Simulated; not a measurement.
What DFT gives for CsCl

```
CELL_PARAMETERS angstrom
6.36827 -0.97737 -0.92041
-0.24261 6.94082 -1.84119
1.88447 5.54226 7.00745
ATOMIC_POSITIONS crystal
Cs 0.94927 0.75238 0.38992
Cs 0.71353 0.28840 0.06474
Cs 0.37864 0.32081 0.46956
Cs 0.27959 0.69766 0.82136
Cl 0.47200 0.89452 0.40696
Cl 0.40399 0.80810 0.15558
Cl 0.89298 0.25251 0.67299
Cl 0.80754 0.87173 0.70948
```

Method: PBE, no spin polarisation; PAW, plane waves to 420 eV, 3×3×2 (shifted by 0, 0.5, 0 steps) mesh, fermi-dirac occupations (width 0.1 eV), atoms fixed.

- Formation energy: -1.43 eV an atom against the elements' usual phases (free molecules for gases, crystals otherwise, with no correction for O₂ or N₂), so it is bound against them; other compounds may still compete. Relaxing would lower it.
- Contacts: Cl–Cl at 2.60 Å: least valence density 0.29 e/Å³ and ELF 0.15 there, a closed-shell (ionic or weak) contact. Cs–Cl at 3.43 Å: least valence density 0.09 e/Å³ and ELF 0.06 there, a closed-shell (ionic or weak) contact. Both are smooth PAW fields, read partly inside the augmentation spheres.
- Electronic structure: The gap on the k mesh is 1.10 eV; the mesh may miss the band edges, so the true gap of this level can be smaller.
- Stress: The pressure is 1.0 GPa (compression positive), so with the atoms held at these fractions the cell would first expand; the forces are large, so a full relaxation may end otherwise. The principal stresses -1.4, 0.6, 3.8 GPa differ, so its shape would change too.

Origin: a disordered cell, so it need not be a known compound. Caveats: an odd or shifted mesh can miss the band edges, so this level's true gap may be smaller; atoms or cell far from equilibrium.

The run behind this (8 atoms in its input) needed 19 s on 2 threads (processor not recorded). Launch command: `dft run input.yaml --threads 2 --pin off --max-ram 2560MiB --backend cpu --events-out ev --progress --plain --runs-dir out`. The program was a development build.
